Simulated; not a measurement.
A starting guess for MoS₂:

```xyz
3
Lattice="0.0000 2.9887 2.9887 2.9887 0.0000 2.9887 2.9887 2.9887 0.0000" Properties=species:S:1:pos:R:3 pbc="T T T"
Mo     0.0000     0.0000     0.0000
S      1.4944     1.4944     1.4944
S      4.4831     4.4831     4.4831
```

Problem. What pressure does the unnamed program at the r²SCAN level (PAW) find here?

Solution. -7.2 GPa.

Problem. Cell and atoms are relaxed under the start's symmetry. What changes?

Solution. The volume shrinks by 5.5 % and the energy changes by -24 meV/atom; space group Fm-3m. Structure at the end of this first relaxation, on a coarse k-mesh:
```xyz
3
Lattice="0.0000 2.9324 2.9324 2.9324 0.0000 2.9324 2.9324 2.9324 0.0000" Properties=species:S:1:pos:R:3 pbc="T T T"
Mo     0.0000     0.0000     0.0000
S      1.4662     1.4662     1.4662
S      4.3986     4.3986     4.3986
```

A made-up cell: these elements were put on the sites of a structure type; neither database checked (COD, Materials Project) lists it. It is not the phase usual at ambient conditions (space group No. 160, 194). The r²SCAN relaxation kept the symmetry of its start; its stability against distortions is not shown here. No spin polarisation was allowed.

Potentials: the earlier of the program's two PAW sets. The files were generated under PBE; for other functionals the program regenerates the frozen cores, and for LDA and PBEsol the local potential too.
